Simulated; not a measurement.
Consider the following.

AgI:
```cif
data_Ag2I2
_chemical_formula_sum 'Ag2 I2'
_space_group_name_H-M_alt 'P63mc'
_space_group_IT_number 186
_space_group_name_Hall 'P 6c -2c'
_cell_length_a 4.56036
_cell_length_b 4.56036
_cell_length_c 7.45149
_cell_angle_alpha 90.000
_cell_angle_beta 90.000
_cell_angle_gamma 120.000
loop_
_atom_site_label
_atom_site_type_symbol
_atom_site_symmetry_multiplicity
_atom_site_Wyckoff_symbol
_atom_site_fract_x
_atom_site_fract_y
_atom_site_fract_z
_atom_site_occupancy
Ag1 Ag 2 b 0.33333 0.66667 0.00240 1
I1 I 2 b 0.33333 0.66667 0.37750 1
```

This is the PBEsol-relaxed structure.

Task: All from the unnamed program at the PBEsol level (PAW), unless another level is named. Estimate the Born charges (a third of the trace).

Result: Ag +1.18, I -1.18 e.

Task: Next, the electronic dielectric constant ε∞ (DFPT)?

Result: 5.46 (xx = yy), 5.53 (zz).

Space group P6_3mc (wurtzite). The PBEsol relaxation kept the symmetry of its start. The run is not spin-polarised. Spin–orbit coupling is left out wherever it is not named.

Potentials: the earlier of the program's two PAW sets. The files were generated under PBE; for other functionals the program regenerates the frozen cores, and for LDA and PBEsol the local potential too.
